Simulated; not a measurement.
Input file for the program:

Input:
```yaml
crystal:
  lattice:
    - [2.5437225868, 0.0, 0.0]
    - [-1.2718612934, 2.2029283803, 0.0]
    - [0.0, 0.0, 6.3784926069]
  atoms:
    - { symbol: B, position: [0.0, 0.0, 0.0030587557] }
    - { symbol: C, position: [0.3333333333, 0.6666666667, 0.1117683073] }
    - { symbol: C, position: [0.3333333333, 0.6666666667, 0.3457691103] }
    - { symbol: C, position: [0.6666666667, 0.3333333333, 0.4293058045] }
    - { symbol: C, position: [0.6666666667, 0.3333333333, 0.6712508586] }
    - { symbol: C, position: [0.0, 0.0, 0.7511401636] }
kpoints:
  mp_grid: { grid: [18, 18, 7] }
hamiltonian:
  xc: r2scan
  pseudopotentials: { paw: { folder: ./paw }, kind: paw }
scf:
  occupations: { method: gaussian, width: 0.05 }
relax:
  f_tol: 0.002
  max_steps: 60
  cell: { stress_tol: 0.03 }
output: { eigenvalues: true }
```

Output (shortened):

```
Pseudopotential: B, paw, valence charge 3
Pseudopotential: C, paw, valence charge 4
Functional definition: r2SCAN
Crystal: 6 atoms, lattice volume = 35.743 Å³
Basis set: ecut = 500 eV, 923 PW (Γ), exchange–correlation on 80×80×192 points (64 copies of the dense FFT grid, shifted against one another)
Bands: 18, of which v1, the nominal top of the filled ones, is band 12 counted from 1 (11 counted from 0)
Symmetry: 6 space group operations
Space group: P3m1 (ITA 156), of the structure as read, at distance tolerance 3.3e-5 Å
k-points: 229 of 2268 (time reversal used)
SCF 1 converged in 11 iterations: F = -1413.434625 eV  dr2 = 2.55e-8
relax step   1: F+E_penalty+E_count = -1413.43462520 eV  Δ(F+E_penalty+E_count) = +0.000e0 eV  max|allowed force component| = 1.314e-1 eV/Å  Δτ_max = 0.0000 Å  P = +0.052 GPa  Ω = 35.743 Å³  (11 SCF iters, dr2 threshold 1.00e-7 eV, accepted)
Crystal: 6 atoms, lattice volume = 35.751 Å³
SCF 2 converged in 5 iterations: F = -1413.435369 eV  dr2 = 2.21e-7
relax step   2: F+E_penalty+E_count = -1413.43536889 eV  Δ(F+E_penalty+E_count) = -7.437e-4 eV  max|allowed force component| = 1.207e-1 eV/Å  Δτ_max = 0.0019 Å  P = -0.012 GPa  Ω = 35.751 Å³  energy of the carried Pulay correction = -2.318e-6 eV  (5 SCF …
Crystal: 6 atoms, lattice volume = 35.749 Å³
SCF 3 converged in 5 iterations: F = -1413.435766 eV  dr2 = 3.12e-7
relax step   3: F+E_penalty+E_count = -1413.43576572 eV  Δ(F+E_penalty+E_count) = -3.968e-4 eV  max|allowed force component| = 5.762e-2 eV/Å  Δτ_max = 0.0029 Å  P = -0.006 GPa  Ω = 35.749 Å³  energy of the carried Pulay correction = -1.689e-6 eV  (5 SCF …
Crystal: 6 atoms, lattice volume = 35.741 Å³
SCF 4 converged in 5 iterations: F = -1413.435879 eV  dr2 = 2.33e-7
relax step   4: F+E_penalty+E_count = -1413.43587942 eV  Δ(F+E_penalty+E_count) = -1.137e-4 eV  max|allowed force component| = 1.976e-2 eV/Å  Δτ_max = 0.0022 Å  P = +0.020 GPa  Ω = 35.741 Å³  energy of the carried Pulay correction = +3.826e-7 eV  (5 SCF …
Crystal: 6 atoms, lattice volume = 35.744 Å³
SCF 5 converged in 5 iterations: F = -1413.435888 eV  dr2 = 2.32e-8
relax step   5: F+E_penalty+E_count = -1413.43588803 eV  Δ(F+E_penalty+E_count) = -8.617e-6 eV  max|allowed force component| = 1.691e-2 eV/Å  Δτ_max = 0.0009 Å  P = -0.006 GPa  Ω = 35.744 Å³  energy of the carried Pulay correction = -3.489e-7 eV  (5 SCF …
Crystal: 6 atoms, lattice volume = 35.744 Å³
SCF 6 converged in 5 iterations: F = -1413.435895 eV  dr2 = 6.99e-9
relax step   6: F+E_penalty+E_count = -1413.43589470 eV  Δ(F+E_penalty+E_count) = -6.660e-6 eV  max|allowed force component| = 8.570e-4 eV/Å  Δτ_max = 0.0003 Å  P =  0.000 GPa  Ω = 35.744 Å³  energy of the carried Pulay correction = -2.475e-7 eV  (5 SCF …
Crystal: 6 atoms, lattice volume = 35.744 Å³
SCF 7 converged in 5 iterations: F = -1413.435894 eV  dr2 = 1.80e-11
relax step   7: F+E_penalty+E_count = -1413.43589372 eV  Δ(F+E_penalty+E_count) = +9.742e-7 eV  max|allowed force component| = 8.664e-4 eV/Å  Δτ_max = 0.0000 Å  P =  0.000 GPa  Ω = 35.744 Å³  stress off target by 3.36e-4 GPa  SCF on the basis re-selected at …
SCF converged after 5 iterations
Stability not checked: this state was not tested for a lower state beside it, because too few of the mixer's solves of this state at the end of the SCF gave a …
Free energy (F): -1413.435894 eV
Harris-Foulkes:  -1413.435894 eV  (|F-HF|=5.91e-12)
Internal energy: -1413.434822 eV  (E = F + TS)
E sigma→0 (E₀):  -1413.435358 eV
Entropy (-TS):   -0.001072 eV (-0.179 meV/atom)
Fermi energy:    11.332917 eV
--- Per-component energies (eV) ---
  E_band       = 76.224164
  E_kinetic    = 495.192260
  E_local      = -327.375939  (includes V_loc(G=0)·N_el)
  E_nonlocal   = 121.914089
  E_hartree    = 85.797821
  E_xc         = -265.983281
  E_vxc        = -363.399904  (∫ρ·V_xc dr)
  E_paw        = -586.696442  (= ΣΔE_a)
  E_vpaw       = -40.652404  (= ΣTr[D̂ρ^β])
  E_aug_tail   = 0.000012  (compensation charges beyond the density's cutoff)
  E_vtau       = 18.950377  (kinetic-family band-sum trace: ∫τ·v_τ [+ j·A + Jᵃ·Aᵃ] dr)
  E_ewald      = -936.141029
  E_core_change = -0.142312  (= ΣΔE_core)
  E_smearing   = -0.001072  (= −TS)
  E_closure    =  0.000000  (closes the sum)
  Σ components = -1413.435894   (vs F -1413.435894, Δ=0.00e0)
--- Forces (eV/Å), atoms counted from 1 ---
  atom   1  B      0.00000000     0.00000000     0.00007672
  atom   2  C      0.00000000     0.00000000     0.00025605
  atom   3  C      0.00000000     0.00000000    -0.00023632
  atom   4  C      0.00000000     0.00000000    -0.00079591
  atom   5  C      0.00000000     0.00000000    -0.00016774
  atom   6  C      0.00000000     0.00000000     0.00086629
  max |Σ_I F_I| component: 9.01e-7 eV/Å
--- Stress (GPa, compression-positive) ---
       -0.000185       0.000000       0.000000
        0.000000      -0.000185       0.000000
        0.000000       0.000000      -0.000336
  P = ⅓ Tr σ = -0.0002 GPa (-0.002 kbar)
--- Band table (eV; the first three rows and the last of 229) ---
  k-point 0: bands = ["-9.6742", "-6.9334", "-4.9390", "2.5807", "3.4864", "9.6060", "9.6060", "10.9445", "10.9445", "12.3124", "14.0679", "14.0679", "18.5897", "18.5897", "18.7376", "20.7847", "20.7847", "20.8316"]
  k-point 1: bands = ["-9.6452", "-7.1248", "-4.6325", "1.5422", "4.6124", "9.5923", "9.5923", "10.9852", "10.9852", "11.9044", "13.9950", "13.9950", "18.7239", "18.7239", "18.9744", "20.7213", "20.7213", "20.8057"]
  k-point 2: bands = ["-9.5731", "-7.4667", "-3.9615", "0.3066", "6.1228", "9.5633", "9.5633", "10.8821", "11.0789", "11.0789", "13.8335", "13.8335", "19.0620", "19.0620", "19.4843", "20.5365", "20.5365", "20.7214"]
  k-point 228: bands = ["-2.6672", "-2.4633", "-0.8173", "0.4069", "0.9567", "1.9962", "4.2100", "5.5946", "5.7030", "6.3318", "6.5180", "7.8273", "20.7374", "20.8949", "21.4024", "22.9946", "23.4641", "24.8762"]
--- Relaxed structure (6 steps of the walk, 6 accepted, 1 SCFs on fresh bases) ---
  F+E_penalty+E_count = -1413.43589372 eV   max|allowed force component| = 8.664e-4 eV/Å   (the final SCF, on the basis selected at the relaxed cell)
  cell:  # Å, volume = 35.7437 Å³
    - [2.5453017335387926, 0.0, -1.9402320463606152e-19]
    - [-1.2726508667693963, 2.2042959615411646, 0.0]
    - [-4.865214401814242e-19, 0.0, 6.370737736524342]
  atoms:
    - { symbol: B, position: [2.3658399770994995e-19, 0.0, 0.003794721202448535] }
    - { symbol: C, position: [0.3333333333333333, 0.6666666666666666, 0.11097584891642807] }
    - { symbol: C, position: [0.3333333333333333, 0.6666666666666666, 0.34595852167437835] }
    - { symbol: C, position: [0.6666666666666666, 0.3333333333333333, 0.4288039642276261] }
    - { symbol: C, position: [0.6666666666666666, 0.3333333333333333, 0.6718492627206196] }
    - { symbol: C, position: [0.0, 0.0, 0.7509106812584991] }
```

Cost: very roughly 5 core-minutes on shared cores.

The start of the workflow was typed in or built on a structure type; the Crystallography Open Database copy checked does not list it. Its standing as an ambient phase is unchecked. Symmetry was held in the r²SCAN relaxation; whether a distortion lowers the energy is not shown. Its formation energy is positive at this level, so the cell may be metastable or incomplete.

Potentials: the earlier of the program's two PAW sets. The files were generated under PBE; for other functionals the program regenerates the frozen cores, and for LDA and PBEsol the local potential too.

The program is a plane-wave DFT code.
